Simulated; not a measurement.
This cell of YTe (space group P-6m2) is off equilibrium:

```yaml
crystal:
  lattice:
    - [4.12922, 0.00000, 0.00000]
    - [-2.06461, 3.57601, 0.00000]
    - [0.00000, 0.00000, 3.83725]
  atoms:
    - { symbol: Y, position: [0.00000, 0.00000, 0.00000] }
    - { symbol: Te, position: [0.33333, 0.66667, 0.50000] }
```

These are PBEsol (plane waves to 420 eV, PAW, scalar-relativistic) values and carry that method's errors. k mesh 13×13×12 (Γ-centred), Fermi-Dirac smearing 0.05 eV. Energies are smeared free energies. Stress and pressure are positive under compression. With partly filled bands, the response to shear is sensitive to the k mesh, so small differences along c/a are uncertain. Spin-orbit coupling is left out, though Te is heavy. This structure of YTe comes from the Materials Project and wasn't matched to a measured cell, so whether it has been observed is unchecked; the measured ambient cells at hand have space group No. 225. YTe is run without spin polarisation. YTe was relaxed with its symmetry unable to fall.

Problem. What is the stress tensor (GPa)?

Solution. 
```
   -0.7      0.0      0.0
    0.0     -0.7      0.0
    0.0      0.0      3.8
```
The pressure, a third of the trace, is 0.8 GPa.

Problem. It is the relaxed cell deformed to V/V₀ = 1.000, (c/a)/(c/a)₀ = 0.940, c along z, fractional positions held. What is its energy relative to the relaxed cell?

Solution. 17 meV/atom.

(A scan under strain: stresses follow from slopes of the energy per volume, elastic moduli from its curvatures.)
